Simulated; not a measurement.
## SrAlGeH: changing spin-orbit coupling

Symmetry: P3m1, No. 156, trigonal system. Conventional cell: a = 4.266 Å, b = 4.266 Å, c = 4.967 Å, α = 90.00°, β = 90.00°, γ = 120.00°. Sr (site symmetry 3m) is surrounded by 3 H at 2.51 Å. Ge (site symmetry 3m) has 3 Al at 2.52 Å as nearest neighbours. Around Al (site symmetry 3m) lie 1 H at 1.75 Å. Around H (site symmetry 3m) lie 1 Al at 1.75 Å.

The cell comes from a database or a generator and needn't be the stable form of this composition.

Kept alike: task band structure; functional r2SCAN; k mesh 7 × 7 × 6; occupations fermi-dirac, width 0.05 eV. Program: an electronic-structure code, built-in PAW, cutoff 500 eV. The mesh is that of the run's cell of 4 atoms.

```csv
spin-orbit coupling,band gap (eV)
off,1.022
on,0.999
```

Gaps are the smaller of the mesh's and the band path's. All rows use potentials made for PBE.

What does spin-orbit coupling change here?

The band gap runs from 0.999 (on) to 1.022 eV (off). Spin-orbit coupling splits p and d bands at the edges, and the more so the heavier the atoms.

Wall time of the runs with 4 atoms in the input: r2SCAN band structure, 27 s; r2SCAN band structure with spin-orbit coupling, 73 s. They ran on 2 threads of Arm Neoverse V2. Each time covers all that its run computed. The hosts were shared with other jobs. The program was a development build.
